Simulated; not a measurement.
TaAg in space group Cmcm (No. 63; Ta on 4c, Ag on 4c), PBEsol in a plane-wave PAW code, all energies at zero smearing, with the estimated change up to a 700 eV cutoff added, with one set of potentials and settings (totals compare only within such a set). Cell of 4 atoms (2 Ta, 2 Ag): -34658.322 eV.

```json
[
 {"element": "Ta", "reference phase": "Im-3m, 1 atoms in the cell", "E (eV/atom)": "-9807.4091"},
 {"element": "Ag", "reference phase": "P6_3/mmc, 4 atoms in the cell", "E (eV/atom)": "-7522.3024"}
]
```

Formation energy per atom, worked out: (-34658.322 − 2×(-9807.4091) − 2×(-7522.3024))/4 = 0.275 eV/atom (27 kJ per mol of atoms), at 0 K, without zero-point energy or fitted corrections.

The start of the workflow was typed in or built on a structure type; neither database checked (COD, Materials Project) lists it. Its standing as an ambient phase is unchecked. Symmetry was held in the PBEsol relaxation; its stability against distortions is not shown here. The run is not spin-polarised. Its formation energy is positive at this level, so the cell may be metastable or incomplete. The references are the lowest solids computed at this level, not always the standard phases. Scalar-relativistic: spin–orbit coupling is off unless named, which matters more the heavier the elements.

Potentials: the earlier of the program's two PAW sets. The files were generated under PBE; for other functionals the program regenerates the frozen cores, and for LDA and PBEsol the local potential too.
